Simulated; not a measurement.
The slice is one period of a {100} plane through atoms; its size isn't given.

All values below come from PBEsol (plane waves to 420 eV, PAW, scalar-relativistic). Near the nuclei the fields are pseudised (PAW); where an atom keeps semicore shells as valence, they peak there.

```
|@@%#**+==-:::::-==+**#%@|
|@%%#**+==--:::--==+**#%%|
|###**++==---:---==++**##|
|****++==---------==++***|
|***++===============++**|
|++++======+++++======+++|
|========+++***+++=======|
|====-==++*******++==-===|
|-----==+**#####**+==----|
|::---=++*##***##*++=---:|
|:::--=+**#**+**#**+=--::|
|::::-=+**#*+ +*#**+=-:::|
|:::--=+**#**+**#**+=--::|
|::---=++*##***##*++=---:|
|-----==+**#####**+==----|
|====-==++*******++==-===|
|========+++***+++=======|
|++++======+++++======+++|
|***++===============++**|
|****++==---------==++***|
|###**++==---:---==++**##|
|@%%#**+==--:::--==+**#%%|
|@@%#**+==-:::::-==+**#%@|
|@@@#**+==-:::::-==+**#@@|
```
Scale: ten equal steps from -3.00 (start of ' ') to 1.28 (end of '@'), in the order ' .:-=+*#%@'. Values: log₁₀ of the valence density in e/Å³. The map has 24 points along u (one character each, u = 0 at the left) and 24 along v (v = 0 in the bottom row). The scale is logarithmic, as a density can span decades between atoms and voids; values under 0.001 e/Å³ are set to 0.001.

```
|xx367888620000026888763x|
|x35678874100000147887653|
|566788852000000025888766|
|777888620000000002688877|
|888886200023432000268888|
|888862001367876310026888|
|887520014799999741002578|
|664200148999999984100246|
|321000379999899997300012|
|000002699985x58999620000|
|00000379995xxx5999730000|
|0000048998xxxxx899840000|
|00000379995xxx5999730000|
|000002699985x58999620000|
|321000379999899997300012|
|664200148999999984100246|
|887520014799999741002578|
|888862001367876310026888|
|888886200023432000268888|
|777888620000000002688877|
|566788852000000025888766|
|x35678874100000147887653|
|xx367888620000026888763x|
|xxx5788863000003688875xx|
```
Scale: ten equal steps from 0.01 (start of '0') to 0.89 (end of '9'), in the order '0123456789'. Values: electron localisation function (ELF). The map has 24 points along u (one character each, u = 0 at the left) and 24 along v (v = 0 in the bottom row). Points within 0.5 Å of a nucleus are blanked (x), as the pseudised field means little there.

Problem. Which relaxed crystal do these maps come from?
A) CsI (rock salt)
B) TiC (rock salt)
C) AgBr (rock salt)
D) hypothetical InSb (rock salt)

Solution. A, CsI (rock salt). Atoms on the slice: Cs at (0.50, 0.50); I at (0.00, 0.00)

All were relaxed with their symmetry unable to fall. InSb was placed on the rocksalt prototype; in this space group it isn't among the measured cells at hand, so it is a hypothetical phase, unless it forms under other conditions; the measured ambient cells at hand have space group No. 216. Spin-orbit coupling is left out. This structure of CsI comes from the Materials Project and wasn't matched to a measured cell, so whether it has been observed is unchecked; the measured ambient cells at hand have space group No. 221. TiC is run without spin polarisation.
